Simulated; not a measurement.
Input file for the program:

Input:
```yaml
crystal:
  lattice:
    - [3.3883454456, 0.0, 0.0]
    - [-1.6941727228, 2.9343932327, 0.0]
    - [0.0, 0.0, 9.4114024985]
  atoms:
    - { symbol: Y, position: [0.0, 0.0, 0.25] }
    - { symbol: Y, position: [0.0, 0.0, 0.75] }
    - { symbol: F, position: [0.3333333333, 0.6666666667, 0.3867998168] }
    - { symbol: F, position: [0.6666666667, 0.3333333333, 0.6132001832] }
    - { symbol: F, position: [0.6666666667, 0.3333333333, 0.8867998168] }
    - { symbol: F, position: [0.3333333333, 0.6666666667, 0.1132001832] }
kpoints:
  mp_grid: { grid: [14, 14, 5] }
hamiltonian:
  xc: r2scan
  dispersion: d4
  pseudopotentials: { paw: { folder: ./paw }, kind: paw }
scf:
  occupations: { method: gaussian, width: 0.05 }
relax:
  f_tol: 0.002
  max_steps: 60
  cell: { stress_tol: 0.015 }
output: { eigenvalues: true }
```

Output (shortened):

```
Pseudopotential: Y, paw, valence charge 11
Pseudopotential: F, paw, valence charge 7
Functional definition: r2SCAN
Crystal: 6 atoms, lattice volume = 93.575 Å³
Basis set: ecut = 500 eV, 2363 PW (Γ), exchange–correlation on 100×100×288 points (64 copies of the dense FFT grid, shifted against one another)
Bands: 31, of which v1, the nominal top of the filled ones, is band 25 counted from 1 (24 counted from 0)
Symmetry: 24 space group operations
Space group: P63/mmc (ITA 194), of the structure as read, at distance tolerance 4.5e-5 Å
k-points: 72 of 980
SCF 1 converged in 10 iterations: F = -10967.623532 eV  dr2 = 1.75e-8
relax step   1: F+E_penalty+E_count = -10967.62353152 eV  Δ(F+E_penalty+E_count) = +0.000e0 eV  max|allowed force component| = 7.047e-4 eV/Å  Δτ_max = 0.0000 Å  P = +0.009 GPa  Ω = 93.575 Å³  (10 SCF iters, dr2 threshold 1.00e-7 eV, accepted)
Crystal: 6 atoms, lattice volume = 93.487 Å³
SCF 2 converged in 7 iterations: F = -10967.623732 eV  dr2 = 4.96e-9
relax step   2: F+E_penalty+E_count = -10967.62373159 eV  Δ(F+E_penalty+E_count) = -2.001e-4 eV  max|allowed force component| = 1.568e-3 eV/Å  Δτ_max = 0.0017 Å  P = -0.040 GPa  Ω = 93.487 Å³  energy of the carried Pulay correction = +7.387e-5 eV  (7 SCF …
Crystal: 6 atoms, lattice volume = 93.069 Å³
Basis set: ecut = 500 eV, 2351 PW (Γ), exchange–correlation on 100×100×288 points (64 copies of the dense FFT grid, shifted against one another)
SCF 3 converged in 8 iterations: F = -10967.624127 eV  dr2 = 3.55e-9
relax step   3: F+E_penalty+E_count = -10967.62412750 eV  Δ(F+E_penalty+E_count) = -3.959e-4 eV  max|allowed force component| = 1.149e-2 eV/Å  Δτ_max = 0.0060 Å  P = -0.015 GPa  Ω = 93.069 Å³  energy of the carried Pulay correction = +4.426e-4 eV  (8 SCF …
Crystal: 6 atoms, lattice volume = 93.194 Å³
SCF 4 converged in 8 iterations: F = -10967.624056 eV  dr2 = 2.03e-10
relax step   4: F+E_penalty+E_count = -10967.62405593 eV  Δ(F+E_penalty+E_count) = +7.156e-5 eV  max|allowed force component| = 1.580e-3 eV/Å  Δτ_max = 0.0025 Å  P = +0.004 GPa  Ω = 93.194 Å³  energy of the carried Pulay correction = +3.314e-4 eV  (8 SCF …
Crystal: 6 atoms, lattice volume = 93.194 Å³
SCF 5 converged in 6 iterations: F = -10967.623729 eV  dr2 = 3.69e-12
relax step   5: F+E_penalty+E_count = -10967.62372926 eV  Δ(F+E_penalty+E_count) = +3.267e-4 eV  max|allowed force component| = 1.595e-3 eV/Å  Δτ_max = 0.0000 Å  P = +0.006 GPa  Ω = 93.194 Å³  stress off target by 1.72e-2 GPa  SCF on the basis re-selected at …
Crystal: 6 atoms, lattice volume = 93.211 Å³
SCF 6 converged in 6 iterations: F = -10967.623716 eV  dr2 = 7.32e-10
relax step   6: F+E_penalty+E_count = -10967.62371572 eV  Δ(F+E_penalty+E_count) = +1.354e-5 eV  max|allowed force component| = 1.159e-4 eV/Å  Δτ_max = 0.0001 Å  P = +0.002 GPa  Ω = 93.211 Å³  energy of the carried Pulay correction = -1.471e-5 eV  (6 SCF …
Crystal: 6 atoms, lattice volume = 93.211 Å³
SCF 7 converged in 6 iterations: F = -10967.623729 eV  dr2 = 2.66e-12
relax step   7: F+E_penalty+E_count = -10967.62372923 eV  Δ(F+E_penalty+E_count) = -1.351e-5 eV  max|allowed force component| = 1.177e-4 eV/Å  Δτ_max = 0.0000 Å  P = +0.002 GPa  Ω = 93.211 Å³  stress off target by 1.89e-3 GPa  SCF on the basis re-selected at …
SCF converged after 6 iterations
Stability not checked: this state was not tested for a lower state beside it, because too few of the mixer's solves of this state at the end of the SCF gave a …
Free energy (F): -10967.623729 eV
Harris-Foulkes:  -10967.623729 eV  (|F-HF|=0.00e0)
Internal energy: -10967.604946 eV  (E = F + TS)
E sigma→0 (E₀):  -10967.614337 eV
Entropy (-TS):   -0.018784 eV (-3.131 meV/atom)
Fermi energy:    9.818840 eV
--- Per-component energies (eV) ---
  E_band       = -391.707850
  E_kinetic    = 1434.363424
  E_local      = -3589.480557  (includes V_loc(G=0)·N_el)
  E_nonlocal   = 398.252648
  E_hartree    = 1295.867556
  E_xc         = -656.601574
  E_vxc        = -913.447594  (∫ρ·V_xc dr)
  E_paw        = -6492.510608  (= ΣΔE_a)
  E_vpaw       = -371.594223  (= ΣTr[D̂ρ^β])
  E_aug_tail   = 0.001069  (compensation charges beyond the density's cutoff)
  E_vtau       = 58.462231  (kinetic-family band-sum trace: ∫τ·v_τ [+ j·A + Jᵃ·Aᵃ] dr)
  E_ewald      = -3356.760791
  E_disp       = -0.302642  (pairwise vdW)
  E_core_change = -0.433472  (= ΣΔE_core)
  E_smearing   = -0.018784  (= −TS)
  E_closure    = 0.000000  (closes the sum)
  Σ components = -10967.623729   (vs F -10967.623729, Δ=0.00e0)
--- Forces (eV/Å), atoms counted from 1 ---
  atom   1  Y      0.00000000     0.00000000     0.00000000
  atom   2  Y      0.00000000     0.00000000     0.00000000
  atom   3  F      0.00000000     0.00000000     0.00011772
  atom   4  F      0.00000000     0.00000000    -0.00011772
  atom   5  F      0.00000000     0.00000000     0.00011772
  atom   6  F      0.00000000     0.00000000    -0.00011772
  max |Σ_I F_I| component: 1.11e-16 eV/Å
--- Stress (GPa, compression-positive) ---
        0.001887       0.000000       0.000000
        0.000000       0.001887       0.000000
        0.000000       0.000000       0.001266
  P = ⅓ Tr σ = 0.0017 GPa (0.017 kbar)
--- Band table (eV; the first three rows and the last of 72) ---
  k-point 0: bands = ["-35.5164", "-35.5157", "-18.1585", "-17.9560", "-17.7561", "-17.5427", "-14.4832", "-14.4832", "-14.4823", "-14.4823", "-14.1164", "-14.0923", "0.7077", "1.4823", "1.8592", "1.8592", "2.0400", "2.0400", "2.1138", "2.1138", "2.2810", …
  k-point 1: bands = ["-35.5164", "-35.5157", "-18.1455", "-17.9898", "-17.7212", "-17.5568", "-14.4831", "-14.4831", "-14.4824", "-14.4824", "-14.1141", "-14.0946", "0.7568", "1.3525", "1.8697", "1.8697", "2.0019", "2.0019", "2.1505", "2.1505", "2.2717", …
  k-point 2: bands = ["-35.5162", "-35.5159", "-18.1082", "-18.0522", "-17.6562", "-17.5968", "-14.4829", "-14.4829", "-14.4826", "-14.4826", "-14.1080", "-14.1006", "0.8984", "1.1129", "1.9001", "1.9001", "1.9466", "1.9466", "2.2024", "2.2024", "2.2447", …
  k-point 71: bands = ["-35.3915", "-35.3913", "-18.3428", "-18.3382", "-17.4451", "-17.4396", "-15.0351", "-15.0344", "-14.8526", "-14.8481", "-14.0758", "-14.0748", "1.1075", "1.1215", "1.5201", "1.6254", "1.7881", "1.8743", "1.9931", "2.1032", "2.3942", …
--- Relaxed structure (5 steps of the walk, 5 accepted, 2 SCFs on fresh bases) ---
  F+E_penalty+E_count = -10967.62372923 eV   max|allowed force component| = 1.177e-4 eV/Å   (the final SCF, on the basis selected at the relaxed cell)
  cell:  # Å, volume = 93.2108 Å³
    - [3.3909909148447013, 0.0, 0.0]
    - [-1.6954954574223506, 2.9366842762577456, 0.0]
    - [0.0, 0.0, 9.36014024752673]
  atoms:
    - { symbol: Y, position: [0.0, 0.0, 0.24999999999999997] }
    - { symbol: Y, position: [0.0, 0.0, 0.7499999999999999] }
    - { symbol: F, position: [0.3333333333333333, 0.6666666666666666, 0.38733583274538075] }
    - { symbol: F, position: [0.6666666666666666, 0.3333333333333333, 0.6126641672546191] }
    - { symbol: F, position: [0.6666666666666666, 0.3333333333333333, 0.8873358327453809] }
    - { symbol: F, position: [0.3333333333333333, 0.6666666666666666, 0.11266416725461918] }
```

Cost: about 7 core-minutes (a rough figure) on shared cores.

Space group P6_3/mmc. The start of the workflow was typed in or built on a structure type; neither database checked (COD, Materials Project) lists it. Its standing as an ambient phase is unchecked. The r²SCAN+D4 relaxation kept the symmetry of its start; whether a distortion lowers the energy is not shown. No spin polarisation was allowed. Spin–orbit coupling is left out wherever it is not named.

Potentials: the earlier of the program's two PAW sets. The files were generated under PBE; for other functionals the program regenerates the frozen cores, and for LDA and PBEsol the local potential too.

The program is a plane-wave DFT code.
